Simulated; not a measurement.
TlI:
```
CELL_PARAMETERS angstrom
      4.24541     0.00000     0.00000
      0.00000     4.24541     0.00000
      0.00000     0.00000     4.24541
ATOMIC_POSITIONS crystal
  Tl 0.00000 0.00000 0.00000
  I  0.50000 0.50000 0.50000
```

Relaxed with r²SCAN+D4.

Task: Give charges and volumes of the independent atoms from Bader basins, r²SCAN+D4 in a plane-wave PAW code.

Result: 

```tsv
atom	Bader charge (e)	Bader volume (Å³)
Tl1	+0.62	32.1
I2	-0.62	44.4
```

Space group Pm-3m (CsCl type). The first step of the workflow began from a Materials Project structure, measured or hypothetical; the Crystallography Open Database files this formula in space group No. 221, but the cells were not matched. Its standing as an ambient phase is unchecked. The r²SCAN+D4 relaxation kept the symmetry of its start; its stability against distortions is not shown here. Scalar-relativistic: spin–orbit coupling is off unless named, which matters more the heavier the elements.

Potentials: the later of the program's two PAW sets.
